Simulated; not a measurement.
Here is the system:

CdTe:
```xyz
2
Lattice="0.0000 2.9986 2.9986 2.9986 0.0000 2.9986 2.9986 2.9986 0.0000" Properties=species:S:1:pos:R:3 pbc="T T T"
Cd     0.0000     0.0000     0.0000
Te     2.9986     2.9986     2.9986
```

This is the PBEsol-relaxed structure.

**Question.** All from PBEsol (plane waves, PAW), unless another level is named. Predict the electronic character.

**Answer.** metallic (no gap).

**Question.** Next, the density of states at the Fermi level?

**Answer.** 0.58 states/eV per atom (mean over ±0.08 eV).

**Question.** And the formation energy from the elements (no fitted shifts)?

**Answer.** -0.26 eV/atom.

**Question.** Predict the gap with spin–orbit coupling.

**Answer.** none (metallic).

Space group Fm-3m (rock salt). This is a known high-pressure phase of the composition, computed here at zero pressure and temperature. Symmetry was held in the PBEsol relaxation; whether a distortion lowers the energy is not shown. The references are the lowest solids computed at this level, not always the standard phases. Scalar-relativistic: spin–orbit coupling is off unless named, which matters more the heavier the elements.

Potentials: the later of the program's two PAW sets.
